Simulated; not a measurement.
Bi₂Pd:
```
CELL_PARAMETERS angstrom
      3.26252     0.00000     0.00000
      0.00000     3.26252     0.00000
      0.00000     0.00000    34.00000
ATOMIC_POSITIONS crystal
  Pd 0.00000 0.00000 0.50000
  Bi 0.50000 0.50000 0.44559
  Bi 0.50000 0.50000 0.55441
```
The layer is periodic in x and y and isolated along z.

Relaxed with r²SCAN+D4. Special points in fractions of this cell's reciprocal vectors: M (0.500, 0.500, 0.000); Γ (0.000, 0.000, 0.000); X (0.000, 0.500, 0.000).

**Question.** List the band energies nearest the Fermi level at these points for r²SCAN+D4 with spin–orbit coupling in a plane-wave PAW code.

**Answer.** In eV from the Fermi level; about four levels below and three above (degenerate sets whole), none deeper than 8.9 eV; points with the same levels are listed once.

```json
[
 {"k": "M", "below": "-0.92 -0.92 -0.07 -0.07", "above": "2.16 2.16 2.17 2.17"},
 {"k": "Γ", "below": "-2.60 -2.60 -2.39 -2.39", "above": "1.84 1.84 2.82 2.82"},
 {"k": "X", "below": "-2.71 -2.71 -1.82 -1.82", "above": "1.41 1.41 2.62 2.62"}
]
```

Space group P4/mmm. The layer was cut from a bulk Bi₂Pd crystal (Materials Project mp-570197); whether it exists free-standing was not checked. Symmetry was held in the r²SCAN+D4 relaxation; whether a distortion lowers the energy is not shown. The run is not spin-polarised. The pairwise dispersion correction was not fitted to metals.

Potentials: the later of the program's two PAW sets.
